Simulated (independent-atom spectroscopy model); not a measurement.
Simulated: angle-resolved photoelectron peak ratio of a uniform film on a substrate, with effective attenuation lengths from TPP-2M inelastic mean free paths (nominal band gaps) corrected for elastic scattering by the single-scattering albedo, Dirac-Hartree-Slater cross sections, magic-angle geometry in the dipole approximation. Angles are from the surface normal. Film TiO₂ (3.84 g/cm³) on GaAs (5.32 g/cm³), photon energy 1486.7 eV, peaks O 1s (film) and Ga 2p3/2 (substrate).

Attenuation lengths: 1.80 nm for the film peak in the film, 0.823 nm for the substrate peak in the film and 0.826 nm in the substrate.

Q: The model is R = R∞·[1 − exp(−d/(L_f cos θ))]/exp(−d/(L_s cos θ)), with L_f and L_s the lengths of the film and substrate peaks in the film, and R∞ = 0.7771 the ratio of the two bulk signals. How thick is the film?

```csv
emission angle (°),film/substrate ratio
0,24.2
10,25.7
20,31.3
30,44.7
40,80.4
45,122
50,209
```

A: d = 3.0 nm. At normal emission 1 − exp(−d/L_f) = 0.812 and exp(−d/L_s) = 0.0261, which gives R ≈ 24.2.
